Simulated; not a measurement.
## RaSe (rocksalt structure)

Method: PBEsol, scalar-relativistic; no spin polarisation; PAW, 600 eV, Γ-centred 8×8×8 mesh, 0.05 eV Gaussian smearing. The datasets are the program's generated set soft_2.

```xyz
2
Lattice="0.0000 3.3727 3.3727 3.3727 0.0000 3.3727 3.3727 3.3727 0.0000" Properties=species:S:1:pos:R:3 pbc="T T T"
Ra    3.3727    3.3727    3.3727
Se    0.0000    0.0000    0.0000
```

This is a trial structure made by placing the elements on a prototype's sites, so it needn't be the stable form.

The cell is relaxed to zero pressure at this level.

Elastic constants come from the stress of slightly strained cells with relaxed atoms, in GPa, Voigt order xx, yy, zz, yz, xz, xy in the Cartesian frame of the vectors above.

Problem. Give the elastic tensor.

Solution. 
```
87 13 13  0  0  0
13 87 13  0  0  0
13 13 87  0  0  0
 0  0  0 13  0  0
 0  0  0  0 13  0
 0  0  0  0  0 13
```

Problem. Is the crystal mechanically stable, and what are its polycrystalline moduli?

Solution. Stable against homogeneous strain: the smallest eigenvalue of the tensor is 13.2 GPa. Hill averages: K = 38 GPa, G = 20 GPa, E = 51 GPa, ν = 0.27.

For a cubic crystal three numbers say it all: C11 = 87.0, C12 = 12.8, C44 = 13.2 GPa. K = (C11 + 2C12)/3 = 37.5 GPa. The two shear moduli are C44 and C′ = (C11 − C12)/2 = 37.1 GPa, so Zener's ratio C44/C′ is 0.36: the crystal is stiffest along ⟨100⟩ and softest along ⟨111⟩. The Cauchy pressure C12 − C44 is -0.4 GPa; pair forces would make it zero if every atom sat on a centre of inversion, as here.

The equation of state, an independent route, gives B0 = 37 GPa, against 38 GPa here.

 Spin–orbit coupling, which matters for such heavy elements, is left out.

Wall-clock times with 2 atoms in the input, where recorded: PBEsol single point (5 runs), 2.6 to 7.3 s each; PBEsol elastic-constant run, 24 s. They ran on 4 threads (processor not recorded). Each time covers all that its run computed. The program was a development build.
